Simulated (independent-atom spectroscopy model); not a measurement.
Calculated thin-foil intensities (RBEB ionisation, xraylib yields and rates) for an ideal detector. Only a fixed set of main lines is modelled (Kα, Kβ; from Sc Lℓ, Lη, Lα, Lβ1-4,6,15, Lγ1-3; from Gd Mα and Mβ, which are rough), and Siegbahn partners within 80 eV are merged at their weighted mean. Lines under 0.5 % are left out. Conditions: 80 keV beam, spectrum up to 20 keV.

Task: Every element of the compound shows at least one peak. Which elements are present, and in what ratio?

```tsv
energy (keV)	relative intensity
2.377	3.7
2.519	1.1
2.696	100.0
2.834	36.2
2.906	8.4
2.923	0.69
3.001	6.7
3.144	2.5
3.364	1.4
4.121	0.91
4.649	23.5
5.042	10.3
5.062	1.6
5.143	2.4
5.384	3.8
5.792	1.7
6.069	0.93
```

In this model the signal per atom, relative to the largest, is 1.00 for the peak at 2.696, 0.822 for the peak at 4.649.

Result: La₂Rh₇. Assignments: 2.377 Rh Lℓ, 2.519 Rh Lη, 2.696 Rh Lα1,2, 2.834 Rh Lβ1, 2.906 Rh Lβ3,4, 2.923 Rh Lβ6, 3.001 Rh Lβ2,15, 3.144 Rh Lγ1, 3.364 Rh Lγ2,3, 4.121 La Lℓ, 4.649 La Lα1,2, 5.042 La Lβ1, 5.062 La Lβ4, 5.143 La Lβ3, 5.384 La Lβ2,15, 5.792 La Lγ1, 6.069 La Lγ2,3. Intensity over signal per atom gives Rh 100.0/1.00 ≈ 100, La 23.5/0.822 ≈ 29, in the ratio 7 : 2.
